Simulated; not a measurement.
B:
```cif
data_B8
_chemical_formula_sum 'B8'
_space_group_name_H-M_alt 'Cmce'
_space_group_IT_number 64
_space_group_name_Hall '-C 2ac 2'
_cell_length_a 2.92629
_cell_length_b 5.30642
_cell_length_c 3.24759
_cell_angle_alpha 90.000
_cell_angle_beta 90.000
_cell_angle_gamma 90.000
loop_
_space_group_symop_operation_xyz
  'x, y, z'
  '-x, -y, -z'
  '-x+1/2, -y, z+1/2'
  'x+1/2, y, -z+1/2'
  'x, -y, -z'
  '-x, y, z'
  '-x+1/2, y, -z+1/2'
  'x+1/2, -y, z+1/2'
  'x+1/2, y+1/2, z'
  '-x+1/2, -y+1/2, -z'
  '-x, -y+1/2, z+1/2'
  'x, y+1/2, -z+1/2'
  'x+1/2, -y+1/2, -z'
  '-x+1/2, y+1/2, z'
  '-x, y+1/2, -z+1/2'
  'x, -y+1/2, z+1/2'
loop_
_atom_site_label
_atom_site_type_symbol
_atom_site_symmetry_multiplicity
_atom_site_Wyckoff_symbol
_atom_site_fract_x
_atom_site_fract_y
_atom_site_fract_z
_atom_site_occupancy
B1 B 8 f 0.00000 0.34386 0.41009 1
```
(The calculation used a cell of 4 atoms; values per cell refer to that cell.)

Relaxed with PBEsol.

Problem. Which orbitals make up the states near the Fermi level in plane-wave PAW PBEsol?

Solution. Within 0.5 eV of the Fermi level: B 2p 76 %, B 2s 23 %. Projections are on Löwdin-orthogonalised atomic valence shells; empty p or d shells of many metals are not among them.

Problem. Tabulate the density of states.

Solution. States/eV per cell of 4 atoms, in 0.25 eV bins, energy from the Fermi level.

```tsv
E (eV)	total	B 2p	B 2s
-7.85	0.89	0.72	0.16
-7.60	0.90	0.73	0.16
-7.35	0.93	0.76	0.16
-7.10	0.97	0.81	0.16
-6.85	0.98	0.82	0.15
-6.60	1.00	0.85	0.15
-6.35	1.00	0.86	0.14
-6.10	1.00	0.86	0.14
-5.85	1.05	0.91	0.14
-5.60	1.11	0.97	0.14
-5.35	1.13	0.99	0.14
-5.10	1.17	1.03	0.14
-4.85	1.37	1.21	0.16
-4.60	1.18	1.04	0.14
-4.35	1.22	1.08	0.14
-4.10	1.19	1.06	0.13
-3.85	1.13	1.01	0.12
-3.60	1.12	1.00	0.11
-3.35	1.06	0.95	0.10
-3.10	0.99	0.89	0.10
-2.85	0.89	0.81	0.08
-2.60	0.77	0.70	0.07
-2.35	0.66	0.60	0.06
-2.10	0.58	0.53	0.05
-1.85	0.51	0.46	0.05
-1.60	0.46	0.41	0.05
-1.35	0.33	0.30	0.03
-1.10	0.25	0.23	0.02
-0.85	0.19	0.17	0.02
-0.60	0.13	0.12	0.01
-0.35	0.11	0.10	0.02
-0.10	0.13	0.10	0.03
0.15	0.20	0.15	0.05
0.40	0.26	0.19	0.07
0.65	0.34	0.25	0.09
0.90	0.49	0.37	0.11
1.15	0.58	0.45	0.12
1.40	0.68	0.54	0.13
1.65	0.92	0.67	0.22
1.90	1.02	0.73	0.26
2.15	1.39	0.95	0.39
2.40	1.68	1.15	0.45
2.65	1.65	1.15	0.42
2.90	1.31	0.92	0.33
3.15	1.13	0.79	0.28
3.40	1.18	0.82	0.29
3.65	1.15	0.80	0.29
3.90	1.08	0.74	0.27
4.15	1.11	0.76	0.29
4.40	1.06	0.73	0.27
4.65	0.91	0.63	0.23
4.90	0.89	0.62	0.22
```

The start of the workflow was typed in or built on a structure type; neither database checked (COD, Materials Project) lists it. It is not the phase usual at ambient conditions (space group No. 166). The cell was relaxed with PBEsol under the symmetry of its start; of distortions, only those at the zone centre were tested.

Potentials: the earlier of the program's two PAW sets. The files were generated under PBE; for other functionals the program regenerates the frozen cores, and for LDA and PBEsol the local potential too.
